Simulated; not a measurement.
A starting guess for BN:

```yaml
crystal:
  lattice:
    - [0.00000, 1.86242, 1.86242]
    - [1.86242, 0.00000, 1.86242]
    - [1.86242, 1.86242, 0.00000]
  atoms:
    - { symbol: N, position: [0.75000, 0.75000, 0.75000] }
    - { symbol: B, position: [0.00000, 0.00000, 0.00000] }
```

**Question.** What pressure does PBE in a plane-wave PAW code find here?

**Answer.** -26.1 GPa.

**Question.** Cell and atoms are relaxed under the start's symmetry. What changes?

**Answer.** The volume shrinks by 7.8 % and the energy changes by -44 meV/atom; space group F-43m. Structure at the end of this relaxation, on an 11×11×11 k-mesh:
```yaml
crystal:
  lattice:
    - [0.00000, 1.81238, 1.81238]
    - [1.81238, 0.00000, 1.81238]
    - [1.81238, 1.81238, 0.00000]
  atoms:
    - { symbol: N, position: [0.75000, 0.75000, 0.75000] }
    - { symbol: B, position: [0.00000, 0.00000, 0.00000] }
```

The PBE relaxation kept the symmetry of its start.

Potentials: the later of the program's two PAW sets.
